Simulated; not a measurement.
NaSe:
Space group P6₃/mmc (No. 194); a = b = 4.5617 Å, c = 10.3503 Å, α = β = 90.00°, γ = 120.00°

| atom | site | symmetry | x | y | z |
|---|---|---|---|---|---|
| Na | 2a | -3m. | 0.0000 | 0.0000 | 0.0000 |
| Na | 2c | -6m2 | 0.3333 | 0.6667 | 0.2500 |
| Se | 4f | 3m. | 0.6667 | 0.3333 | 0.1320 |

Relaxed at zero pressure with LDA (plane waves, PAW).

Problem. The volume is raised by 9 % and shape and atoms relax at that volume. What pressure results, and how do the axes share the change?

Solution. -2.0 GPa; a 2.7 %, b 2.7 %, c 3.4 %; the energy rises by 14 meV/atom.

Problem. The gap sampled on the k-mesh is 0.36 eV before. And after?

Solution. 0.36 eV.

Problem. Give the new structure.

Solution. 
Space group P6₃/mmc (No. 194); a = b = 4.684 Å, c = 10.700 Å, α = β = 90.00°, γ = 120.00°

| atom | site | symmetry | x | y | z |
|---|---|---|---|---|---|
| Na | 2a | -3m. | 0.0000 | 0.0000 | 0.0000 |
| Na | 2c | -6m2 | 0.3333 | 0.6667 | 0.2500 |
| Se | 4f | 3m. | 0.6667 | 0.3333 | 0.1355 |

The phase is kept; no other phase was compared at this pressure.

Space group P6_3/mmc. The first step of the workflow began from a Materials Project structure, measured or hypothetical; the Crystallography Open Database copy checked does not list it. Whether it is the stable phase at ambient conditions was not checked. The LDA relaxation kept the symmetry of its start; phonons on a q-mesh show no instability. Spin–orbit coupling is left out wherever it is not named.

Potentials: the later of the program's two PAW sets.
